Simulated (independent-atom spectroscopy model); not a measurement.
# X-ray reflectivity of MoSe₂ / GaN / Co / SnO₂ / SiC

Simulated: specular X-ray reflectivity by Parratt recursion with Névot-Croce roughness and Henke factors; no beam divergence or background; θ is the grazing angle of incidence, not 2θ. Photon energy 8047.8 eV; layers from the top.

```
layer  density (g/cm³)  thickness (nm)  roughness of its top (nm)
MoSe₂             5.91            15.3                        0.4
  GaN             6.12            4.17                        0.1
   Co             8.17            2.39                        0.8
 SnO₂             6.36            49.9                       0.79
  SiC             3.21       substrate                       0.49
```

(θ (°), log₁₀ R): (0.060, -0.01), (0.070, -0.01), (0.080, -0.01), (0.090, -0.01), (0.100, -0.01), (0.110, -0.01), (0.120, -0.02), (0.130, -0.02), (0.140, -0.02), (0.150, -0.02), (0.160, -0.02), (0.170, -0.03), (0.180, -0.03), (0.190, -0.03), (0.200, -0.03), (0.210, -0.03), (0.220, -0.04), (0.230, -0.04), (0.240, -0.04), (0.250, -0.05), (0.260, -0.05), (0.270, -0.06), (0.280, -0.07), (0.290, -0.08), (0.300, -0.09), (0.310, -0.11), (0.320, -0.14), (0.330, -0.21), (0.340, -0.36), (0.350, -0.68), (0.360, -1.21), (0.370, -1.39), (0.380, -1.28), (0.390, -1.11), (0.400, -0.95), (0.410, -0.97), (0.420, -1.05), (0.430, -1.03), (0.440, -1.04), (0.450, -1.19), (0.460, -1.44), (0.470, -1.57), (0.480, -1.62), (0.490, -1.86), (0.500, -2.45), (0.510, -2.55), (0.520, -2.12), (0.530, -2.06), (0.540, -2.16), (0.550, -2.05), (0.560, -1.80), (0.570, -1.68), (0.580, -1.70), (0.590, -1.84), (0.600, -1.95), (0.610, -1.92), (0.620, -1.86), (0.630, -1.92), (0.640, -2.14), (0.650, -2.50)

The reflectivity stays below one half from 0.34° on. Away from its ends the grid shows 5 minima deeper than 0.02 in log₁₀ R, and log₁₀ R is -2.5 at 0.65°.
